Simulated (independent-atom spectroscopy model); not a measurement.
# ZnAu₃: electron backscattering and penetration

Material: ZnAu₃, density 16.778 g/cm³ (from a cell in the Crystallography Open Database). Simulated by single-scattering Monte Carlo in a thick homogeneous target (6000 tracks per energy, so values carry statistical noise): Dirac partial-wave elastic cross sections of free atoms and continuous slowing down by the Joy-Luo formula, without straggling or secondary electrons. Tracks are followed down to 3 % of the beam energy or 100 eV, whichever is larger.

Beam tilt 30° from the normal.

| beam (keV) | backscatter coefficient | mean exit energy / beam energy | depth holding 99 % of tracks (nm) | median deposition depth (nm) | radius holding 90 % of exits (nm) |
| --- | --- | --- | --- | --- | --- |
| 10 | 0.50 | 0.78 | 200 | 55 | 110 |
| 15 | 0.50 | 0.79 | 380 | 100 | 190 |
| 20 | 0.50 | 0.78 | 580 | 160 | 300 |

Run: 1.2 s of CPU time on 1 thread of Intel(R) Xeon(R) Processor @ 2.60GHz (shared host), peak memory 0.87 GiB.
